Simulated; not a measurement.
Relaxation of a generated trial cell of Si in the lonsdaleite structure type; 4 atoms in the cell, which starts as P6₃/mmc (No. 194), hP4; a = b = 3.633 Å, c = 6.060 Å, α = β = 90.00°, γ = 120.00°. The numbers are results of PBEsol (plane waves to 420 eV, PAW, scalar-relativistic), not measurements. Γ-centred k-mesh 7×7×4 on the run's cell (coarser than for final values), Fermi–Dirac smearing 0.05 eV. This is the first round of the run.

The optimiser's lines from the output (shortened; P is positive under compression):

```
relax step   1: F+E_penalty+E_count = -2485.33236311 eV  Δ(F+E_penalty+E_count) = +0.000e0 eV  max|allowed force component| = 8.230e-1 eV/Å  Δτ_max = 0.0000 Å  P = +18.739 GPa  Ω = 69.282 Å³  (6 SCF iters, dr2 threshold 1.00e-7 eV, accepted)
relax step   2: F+E_penalty+E_count = -2485.87842831 eV  Δ(F+E_penalty+E_count) = -5.461e-1 eV  max|allowed force component| = 2.816e-1 eV/Å  Δτ_max = 0.0116 Å  P = +4.401 GPa  Ω = 76.814 Å³  (5 SCF iters, dr2 threshold 4.00e-7 eV, accepted)
relax step   3: F+E_penalty+E_count = -2485.92630967 eV  Δ(F+E_penalty+E_count) = -4.788e-2 eV  max|allowed force component| = 6.053e-2 eV/Å  Δτ_max = 0.0054 Å  P = +0.823 GPa  Ω = 79.448 Å³  (5 SCF iters, dr2 threshold 4.00e-7 eV, accepted)
relax step   4: F+E_penalty+E_count = -2485.92845988 eV  Δ(F+E_penalty+E_count) = -2.150e-3 eV  max|allowed force component| = 1.364e-2 eV/Å  Δτ_max = 0.0003 Å  P = +0.057 GPa  Ω = 80.084 Å³  (4 SCF iters, dr2 threshold 4.00e-7 eV, accepted)
relax step   5: F+E_penalty+E_count = -2485.92848112 eV  Δ(F+E_penalty+E_count) = -2.124e-5 eV  max|allowed force component| = 3.208e-3 eV/Å  Δτ_max = 0.0010 Å  P = -0.013 GPa  Ω = 80.140 Å³  (4 SCF iters, dr2 threshold 1.16e-8 eV, accepted)
relax step   6: F+E_penalty+E_count = -2485.92848768 eV  Δ(F+E_penalty+E_count) = -6.564e-6 eV  max|allowed force component| = 1.921e-5 eV/Å  Δτ_max = 0.0003 Å  P = -0.000 GPa  Ω = 80.130 Å³  (3 SCF iters, dr2 threshold 6.36e-9 eV, accepted)
relax step   7: F+E_penalty+E_count = -2485.92887343 eV  Δ(F+E_penalty+E_count) = -3.858e-4 eV  max|allowed force component| = 1.214e-5 eV/Å  Δτ_max = 0.0000 Å  P = +0.009 GPa  Ω = 80.130 Å³  stress off target by 9.63e-3 GPa  SCF on the basis re-selected at this cell (its energy is not comparable with the rows above)  (4 SCF iters)
```

From the first to the last row the energy changes by -0.15 eV/atom and the volume by +15.7 %. The last row is marked as not comparable with the walk above it, whose basis was carried along; it does compare with step 1, since both stand on a basis selected at the nominal cutoff for their own cell.

Later rounds, restarted from the end of this one on a renewed k-mesh, logged 4 more steps and released under 0.01 eV/atom more. The final structure after all rounds: P6₃/mmc (No. 194), hP4, AFLOW prototype A_hP4_194_f (as in C); a = b = 3.8247 Å, c = 6.3244 Å, α = β = 90.00°, γ = 120.00°. Between re-selections the logged energies stand on a plane-wave basis carried along with the cell. No spin polarisation in the result.

The run could not lose the symmetry of its start, so the end can be a saddle point.

The relaxed structure here is a generated cell of Si: the first start was made by placing the elements on the sites of a structure type, and the end was not matched to a known phase here, so it may be hypothetical. Known forms of Si include space group No. 227.
